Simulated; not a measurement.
Values for one crystal, relaxed and computed with plane-wave PAW PBEsol; other levels are named.

```yaml
volume_per_atom: 25.65 Å³
electronic_character: metallic (no gap)
Formation energy from the elements (no fitted shifts): -0.009 eV/atom
Density of states at the Fermi level: 0.04 states/eV per atom (mean over ±0.08 eV)
```

**Question.** Which compound is it?
A. Cu3Sb, P6/mmm (Sb on 1a, Cu on 1b, Cu on 2c)
B. Ta2SiN, P6_3/mmc (Si on 2d, Ta on 4f, N on 2a)
C. TiB2, MoSi2 or CaC2 type
D. GaSb, P6_422 (Ga on 3c, Sb on 3d)

**Answer.** D, GaSb, P6_422 (Ga on 3c, Sb on 3d)

The start of the workflow was typed in or built on a structure type; neither database checked (COD, Materials Project) lists it. It is not the phase usual at ambient conditions (space group No. 216). The PBEsol relaxation kept the symmetry of its start; its stability against distortions is not shown here. A small band overlap can be real or an error of a semilocal functional. The references are the lowest solids computed at this level, not always the standard phases. Spin–orbit coupling is left out wherever it is not named.

Potentials: the earlier of the program's two PAW sets. The files were generated under PBE; for other functionals the program regenerates the frozen cores, and for LDA and PBEsol the local potential too.
